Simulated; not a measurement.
SiO$_{2}$:
```
SiO2
1.0
    4.94920     0.00000     0.00000
   -2.47460     4.28613     0.00000
    0.00000     0.00000     5.44188
Si O
3 6
Direct
  0.52964   0.52964   0.00000
  0.47036   0.00000   0.33333
  0.00000   0.47036   0.66667
  0.26694   0.41251   0.78550
  0.58749   0.85443   0.11884
  0.14557   0.73306   0.45217
  0.41251   0.26694   0.21450
  0.85443   0.58749   0.88116
  0.73306   0.14557   0.54783
```

Relaxed with PBEsol.

Problem. Decompose the optical modes at the zone centre into irreducible representations, and say which are infrared and Raman allowed.

Solution. Point group 32: Γ_opt = 4A1 + 4A2 + 8E. Infrared: A2, E. Raman: A1, E.

Problem. Assign frequencies (DFPT, PBEsol in a plane-wave PAW code; without the LO–TO term).

Solution. E 120, A1 197, E 248, A1 335, A2 340, E 370, E 421, A1 441, A2 465, E 675, A2 757, E 776, E 1044, A2 1051, A1 1061, E 1135 cm⁻¹.

Space group P3_121. The cell was relaxed with PBEsol under the symmetry of its start; phonons on a q-mesh show weakly imaginary modes.

Potentials: the earlier of the program's two PAW sets. The files were generated under PBE; for other functionals the program regenerates the frozen cores, and for LDA and PBEsol the local potential too.
